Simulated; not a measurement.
Generalised stacking fault of VN (rock salt) on the {100} plane. The cell below holds the perfect crystal with the plane normal along z; tilting its third vector by the shift puts one fault into each cell, between planes 2.06 Å apart, at fixed cell height.

```yaml
crystal:
  lattice:
    - [2.91102, 0.00000, 0.00000]
    - [0.00000, 2.91102, 0.00000]
    - [1.45551, 1.45551, 6.17521]
  atoms:
    - { symbol: N, position: [0.00000, 0.00000, 0.83333] }
    - { symbol: N, position: [0.33333, 0.33333, 0.16667] }
    - { symbol: N, position: [0.66667, 0.66667, 0.50000] }
    - { symbol: V, position: [0.50000, 0.50000, 0.83333] }
    - { symbol: V, position: [0.83333, 0.83333, 0.16667] }
    - { symbol: V, position: [0.16667, 0.16667, 0.50000] }
```

In-plane vectors a = (2.911, 0.000) Å, b = (0.000, 2.911) Å, area 8.47 Å². The shift is x·a + y·b, and the map repeats with period 1 in x and y. The shift is rigid: no atom relaxes. γ = [E(shift) − E(0)] / area.

The numbers are results of PBE (plane waves to 420 eV, PAW, scalar-relativistic), not measurements. k mesh 14×14×14 (Γ-centred), Fermi-Dirac smearing 0.05 eV. Compression counts positive. Points where atoms come too close for the PAW data are left out (x in tables, blank in figures). Faults lie only 6.2 Å apart, and holding the cell height and the atoms raises γ above its relaxed value. VN is run without spin polarisation. VN was relaxed with its symmetry unable to fall. The last digit holds for this mesh only.

Changes of σ normal to the fault (GPa) from the point x = 0.000, y = 0.000 when one coordinate moves alone (two changes are said to add if the coupling is within 5 % of the smaller one, nearly so within 20 %):

| point | change |
|---|---|
| x = 0.167, y = 0.000 | -2.51 |
| x = 0.333, y = 0.000 | 4.00 |
| x = 0.500, y = 0.000 | 14.20 |
| x = 0.667, y = 0.000 | 4.00 |
| x = 0.833, y = 0.000 | -2.51 |
| x = 0.000, y = 0.167 | -2.51 |
| x = 0.000, y = 0.333 | 4.00 |
| x = 0.000, y = 0.500 | 14.20 |
| x = 0.000, y = 0.667 | 4.00 |
| x = 0.000, y = 0.833 | -2.51 |

Task: Do the two effects add at x = 0.833, y = 0.333? Give the computed change.

Result: The sum of the single changes is -2.51 + (4.00) = 1.49; the calculation gives 16.02, so the coupling contributes 14.53 (over 20 % of the smaller single change, not additive).

Task: What is the change at x = 0.167, y = 0.167, where both move, and how far is it from the sum?

Result: The sum of the single changes is -2.51 + (-2.51) = -5.02; the calculation gives 0.53, so the coupling contributes 5.55 (over 20 % of the smaller single change, not additive).

(The slope of γ gives the shear force per area between the displaced halves; near zero shift its curvature is an elastic stiffness.)
